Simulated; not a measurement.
A comparison from first-principles data. The current through a thin insulator falls as exp(−2kd), with k the slowest decay constant of states in the gap.

The yardstick is MgO. The Fermi level is put at mid-gap. Of the planes computed for each crystal, the one with the slowest decay is listed. Wanted: the thickness for 8 decades of attenuation, and how many decades a 2.0 nm film gains over the reference.

Computed with a plane-wave PAW program. plane, in the cell as filed, gap, decay constant k, slowest state: r²SCAN, complex band structure, on cells taken as filed or relaxed beforehand.

No claim is made that these are known or stable phases: SiO2 (I-42d, tI12); TeO2 (P4₁2₁2, tP12). Cells under pressure at the level used (negative: too large): CaF2 −3 GPa, HfSiO4 2 GPa. Spin–orbit coupling is left out unless named; in separate runs it moves the gap by CdSe −0.12 eV (r²SCAN), TeO2 (P4₁2₁2, tP12) −0.09 eV (r²SCAN); it moves the gap of CdS, GaN, HfSiO4 by under 0.05 eV.

```csv
crystal,"plane, in the cell as filed",gap on the mesh (eV),k at mid-gap (1/Å),planes computed,slowest state
3C-SiC,(110),1.71,0.191,3,at Γ
CdS (zinc blende),(111),1.53,0.119,3,at Γ
GaN (wurtzite),(001),2.31,0.155,3,at Γ
CdSe (zinc blende),(111),1.03,0.077,3,at Γ
TiO2 (anatase),(110),2.52,0.278,2,at Γ
"MgO (rock salt), reference",(111),5.76,0.362,3,at Γ
BP (zinc blende),(111),1.41,0.137,3,at Γ
CaF2 (fluorite),(110),7.78,0.563,1,at Γ
"SiO2 (I-42d, tI12)",(110),6.55,0.563,1,at Γ
lonsdaleite,(001),3.58,0.258,1,at Γ
HfSiO4 (I4₁/amd),(001),6.08,0.426,2,at Γ
"TeO2 (P4₁2₁2, tP12)",(001),3.52,0.385,1,off Γ
```

Model: decades per nm = 2k × 10 Å/ln 10 = 8.686 k; thickness = 8/(decades per nm); extra decades of a 2.0 nm film = 2.0 × (row − reference).

Compute decades per nm, thickness and decades beyond the reference for TiO2, showing the steps.


decades per nm: 8.686 × 0.278 = 2.415; thickness: 8/2.415 = 3.31 nm; decades beyond the reference: 2.0 × (2.415 − 3.144) = −1.5.

Rank all rows by decades per nm, highest first.

The same steps for every row:

```tsv
crystal	decades per nm	thickness (nm)	decades beyond the reference
3C-SiC	1.659	4.82	−3.0
CdS (zinc blende)	1.034	7.74	−4.2
GaN (wurtzite)	1.346	5.94	−3.6
CdSe (zinc blende)	0.669	11.96	−5.0
TiO2 (anatase)	2.415	3.31	−1.5
MgO (rock salt), reference	3.144	2.54	0.0
BP (zinc blende)	1.190	6.72	−3.9
CaF2 (fluorite)	4.890	1.64	3.5
SiO2 (I-42d, tI12)	4.890	1.64	3.5
lonsdaleite	2.241	3.57	−1.8
HfSiO4 (I4₁/amd)	3.700	2.16	1.1
TeO2 (P4₁2₁2, tP12)	3.344	2.39	0.4
```

In order of decades per nm, highest first: CaF2 (4.890 ± 0.29) ≈ SiO2 (I-42d, tI12) (4.890 ± 0.29), HfSiO4 (3.700 ± 0.22), TeO2 (P4₁2₁2, tP12) (3.344 ± 0.20) ≈ MgO (3.144 ± 0.19), TiO2 (2.415 ± 0.14) ≈ lonsdaleite (2.241 ± 0.13), 3C-SiC (1.659 ± 0.10), GaN (1.346 ± 0.081), BP (1.190 ± 0.071), CdS (1.034 ± 0.062), CdSe (0.669 ± 0.040). The ± follows from allowances picked for this note (decay constant k 6 %), carried to first order and added in quadrature; ≈ joins neighbours closer than their two ± added in quadrature. 3 of the 11 others clearly beat the reference on this figure.

How does decay constant k vary with gap across these crystals?

Decay constant k rises with gap in these rows (rank correlation 0.95 over 12 rows). The usual reason: in a two-band picture k at mid-gap grows as the square root of gap times mass.

The gaps are the functional's own, as a rule smaller than measured ones, and k shrinks with them; planes not computed could decay more slowly; interface matching and symmetry filtering by the electrodes are not included. Where several phases of a formula are at hand, those over 0.1 eV/atom above the lowest were not drawn (by r²SCAN where it compared them, else by the largest value; a layered or molecular lowest phase counts only with a dispersion term); other phases could lie lower still. Crystals of Pb, Bi, Tl or Hg, those whose gap spin–orbit coupling moves by over 0.3 eV, and those of Te, I or Sb with no such test at hand were not drawn. The rows are a sample and no shortlist: familiar crystals first, some related and some not, whatever their agreement with measurement; tables with many equal figures were not kept. Limits of the draw: gap over 1 eV, no layered crystals, primitive or conventional cells alone; no unfamiliar magnets, and cubic perovskites only if shown or known to be stable. As a rule kept out of such tables: 4f compounds, open-shell compounds run without a Hubbard term, cells found unstable in the tests at hand, cells close to a higher symmetry, and runs set to a pressure or over 12 % in volume from the crystal's fullest run.
